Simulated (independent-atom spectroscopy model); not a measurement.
Microprobe k-ratios of AlN

Material: AlN, density 3.26 g/cm³ (nominal value). k-ratios are calculated against notional pure-element standards by Monte Carlo with 8000 tracks; absorption is included, secondary fluorescence is not, and H to Be give no line. Absorption of lines under 1 keV comes from tables that are poor there, so their k-ratios are uncertain by tens of per cent; lines near an edge of the matrix are ill-defined too.

Input settings:

```yaml
task: "epma"
elements: ["Al", "N"]
counts: [1, 1]
density: 3.26   # g/cm^3
beam_energy: 20.0   # keV
take_off_angle: 52.5   # deg
```

Beam 20 keV at normal incidence, take-off angle 52.5°.

```tsv
line	mass share (%)	k-ratio	k / mass fraction	escaping fraction	mean depth (nm)
Al Kα	65.8	0.571	0.87	0.77	1000
N Kα	34.2	0.0854	0.25	0.11	1100
```

Run: 0.88 s of CPU time on 1 thread of Intel(R) Xeon(R) Processor @ 2.60GHz (shared host), peak memory 0.87 GiB. The time includes the standards where they had not yet been cached.
